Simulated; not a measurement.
Problem. Each is relaxed and computed with plane-wave PAW PBE. Which is the only metal?
A) ZrGe, I4_1md (Zr on 4a, Ge on 4a)
B) SiGe, Pmma (Si on 2e, Si on 2f, Ge on 2e, Ge on 2f)
C) NbN, I4_1md (Nb on 4a, N on 4a)
D) GeSe, wurtzite

Solution. A, ZrGe, I4_1md (Zr on 4a, Ge on 4a). ZrGe: metal; SiGe: gap 0.37 eV (indirect); NbN: gap 0.32 eV (indirect); GeSe: gap 0.91 eV (indirect). Constructed cells (a structure type filled with these elements, in neither database checked): ZrGe, I4_1md (Zr on 4a, Ge on 4a); NbN, I4_1md (Nb on 4a, N on 4a); GeSe, wurtzite. Typed or built starts, not in the databases checked: SiGe, Pmma (Si on 2e, Si on 2f, Ge on 2e, Ge on 2f). Not the usual ambient phase: NbN, I4_1md (Nb on 4a, N on 4a); GeSe, wurtzite. All cells were relaxed under the symmetry of their starts (and spin orders); stability against distortions was not tested throughout. Rows with no word on spin ran without spin polarisation. Spin–orbit coupling is left out wherever it is not named.

Potentials: the later of the program's two PAW sets.
